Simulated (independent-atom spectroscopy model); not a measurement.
Electron backscattering and penetration of YbGePt

Material: YbGePt, density 12.516 g/cm³ (from a DFT-relaxed cell). Monte Carlo simulation with 6000 electron tracks, free-atom Dirac elastic cross sections and the Joy-Luo stopping power; no straggling, secondaries or channelling.

Beam tilt 70° from the normal.

```csv
beam (keV),backscatter coefficient,mean exit energy / beam energy,depth holding 99 % of tracks (nm),median deposition depth (nm),radius holding 90 % of exits (nm)
5,0.66,0.82,86,18,49
7,0.65,0.83,140,33,77
25,0.68,0.86,1000,260,510
```

Run: 0.77 s of CPU time on 1 thread of Intel(R) Xeon(R) Processor @ 2.60GHz (shared host), peak memory 0.87 GiB.
